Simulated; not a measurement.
Zr$_{2}$NS$_{2}$ as a free-standing sheet: computed properties

Zr₂NS₂:
```
CELL_PARAMETERS angstrom
      3.43580     0.00000     0.00000
     -1.71790     2.97549     0.00000
      0.00000     0.00000    38.00000
ATOMIC_POSITIONS crystal
  S  0.33333 0.66667 0.42512
  Zr 0.66667 0.33333 0.46600
  N  0.00000 0.00000 0.50000
  Zr 0.33333 0.66667 0.53400
  S  0.66667 0.33333 0.57488
```
The layer is periodic in x and y and isolated along z.

Method: DFT-r²SCAN+D4 with PAW potentials. Lattice and atoms are relaxed at this level; other levels are named.

**Structure**

```yaml
In-plane lattice: a = 3.436 Å
distance_between_the_outermost_nuclei: 5.69 Å
```

**Electronic structure**

```yaml
electronic_character: metallic
work_function: 5.85 eV
Gap with spin–orbit coupling: none
```

**Charges**

```yaml
bader_charges: S -1.07, Zr +2.04, N -1.94 e
```

Space group P-3m1 (M2XT2 MXene (fcc sites)-type). The layer was typed in or built on a layer type; whether it exists free-standing was not checked. The r²SCAN+D4 relaxation kept the symmetry of its start; its stability against distortions is not shown here. The workflow began spin-polarised and lost its moments. Spin–orbit coupling is left out wherever it is not named.

Potentials: the later of the program's two PAW sets.
